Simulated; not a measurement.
Crystals of one structure type (rock salt) and one family of elements, relaxed and computed with LDA in a plane-wave PAW code.

```tsv
crystal	V (Å³/atom)	K_Hill (GPa)
YAs	23.11	?
ScBi	25.34	69.7
LuSb	26.05	72.9
YSb	27.82	69.8
LuBi	27.84	66.0
LaAs	27.87	75.2
LaBi	34.36	56.4
```

**Question.** Fit a straight line to ln K against ln V and predict the withheld value.

**Answer.** Least squares on the 6 shown rows: ln K = -0.81 × ln V + (6.921), with a scatter of 5 %. For YAs this gives 79.6. The run itself gave 88.0, further off than the scatter. YAs has a smaller volume than any fitted row, so this is an extrapolation, and its slope rests largely on LaBi; the miss alone doesn't show that YAs is unusual.

Standing as an ambient phase not checked: YAs, rock salt; ScBi, rock salt; LuSb, rock salt; YSb, rock salt; LuBi, rock salt; LaAs, rock salt; LaBi, rock salt. All cells were relaxed under the symmetry of their starts (and spin orders); stability against distortions was not tested throughout. Rows with no word on spin ran without spin polarisation. Scalar-relativistic: spin–orbit coupling is off unless named, which matters more the heavier the elements.

Potentials: the later of the program's two PAW sets.
